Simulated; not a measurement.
# Computed properties of WN

WN:
```
WN
1.0
    2.82283     0.00000     0.00000
   -1.41142     2.44464     0.00000
    0.00000     0.00000     5.75386
W N
2 2
Direct
  0.00000   0.00000   0.00000
  0.00000   0.00000   0.50000
  0.33333   0.66667   0.25000
  0.66667   0.33333   0.75000
```

Space group P6_3/mmc (No. 194), NiAs type; conventional cell a = 2.823 Å, b = 2.823 Å, c = 5.754 Å, α = 90.00°, β = 90.00°, γ = 120.00°.

Method: DFT-PBEsol with PAW potentials. The cell and atoms are relaxed at this level. Other levels are named where they apply.

### Cell and energy

```
Property                                                       Value
-----------------------------------------------------  -------------
Volume per atom                                              9.93 Å³
Density                                                  16.55 g/cm³
Formation energy from the elements (no fitted shifts)  -0.38 eV/atom
```

### Electronic structure

```
Property                                                                     Value
------------------------------------  --------------------------------------------
Electronic character                                             metallic (no gap)
Density of states at the Fermi level  0.39 states/eV per atom (mean over ±0.08 eV)
Gap with spin–orbit coupling                                       none (metallic)
```

### Magnetism

```
Quantity                                          Result
--------------  ----------------------------------------
Magnetic order  non-magnetic (starting moments vanished)
```

### Mechanics

```
Quantity                                                                                     Result
--------------------------------------------  -----------------------------------------------------
Bulk modulus (Birch–Murnaghan fit)                                                          410 GPa
Pressure derivative B′                                                                          4.4
Elastic constants (relaxed ions, GPa)         C11 = 674, C12 = 261, C13 = 258, C33 = 819, C44 = 305
Mechanical stability                                         stable (all eigenvalues of C positive)
Hill bulk and shear moduli                                                          412 and 252 GPa
Young's modulus                                                                             628 GPa
Poisson's ratio                                                                                0.25
Debye temperature from the elastic constants                                                  600 K
```

### Phonons

```
Quantity                                        Value
-----------------------------  ----------------------
Highest zone-centre frequency                78.2 meV
Zone-centre stability          no imaginary mode at Γ
```

The start of the workflow was typed in or built on a structure type; neither database checked (COD, Materials Project) lists it. COD files the formula under space group No. 187, 225. Its standing as an ambient phase is unchecked. Symmetry was held in the PBEsol relaxation. The workflow began spin-polarised and lost its moments. As this level gives no gap, shear constants depend on the k-mesh and smearing (Fermi–Dirac, 0.1 eV here). As this level gives no gap, phonon frequencies hold no LO–TO term and depend on the k-mesh and smearing (Fermi–Dirac, 0.1 eV here). On the denser mesh and wider smearing of the elastic run this cell carries a stress of 0.4 GPa. The references are the lowest solids computed at this level, not always the standard phases (solids in place of the gases). Spin–orbit coupling is left out wherever it is not named.

Potentials: the earlier of the program's two PAW sets. The files were generated under PBE; for other functionals the program regenerates the frozen cores, and for LDA and PBEsol the local potential too.
